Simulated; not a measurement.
Al2Au (MoSi2 or CaC2 type, I4/mmm), DFT-PBEsol with PAW potentials, all energies at zero smearing, with the estimated change up to a 700 eV cutoff added, with one set of potentials and settings (totals compare only within such a set). Cell of 3 atoms (1 Au, 2 Al): -14058.573 eV.

| element | reference phase | E (eV/atom) |
|---|---|---|
| Au | Fm-3m, 1 atoms in the cell | -13008.8416 |
| Al | Fm-3m, 1 atoms in the cell | -524.5512 |

Formation energy per atom, worked out: (-14058.573 − 1×(-13008.8416) − 2×(-524.5512))/3 = -0.210 eV/atom (-20 kJ per mol of atoms), at 0 K, without zero-point energy or fitted corrections.

The cell is a constructed one: a structure type filled with these elements; neither database checked (COD, Materials Project) lists it. COD files the formula under space group No. 225, so this cell is another polymorph or a model. Its standing as an ambient phase is unchecked. The PBEsol relaxation kept the symmetry of its start; of distortions, only those at the zone centre were tested. The references are the lowest solids computed at this level, not always the standard phases. Scalar-relativistic: spin–orbit coupling is off unless named, which matters more the heavier the elements.

Potentials: the earlier of the program's two PAW sets. The files were generated under PBE; for other functionals the program regenerates the frozen cores, and for LDA and PBEsol the local potential too.
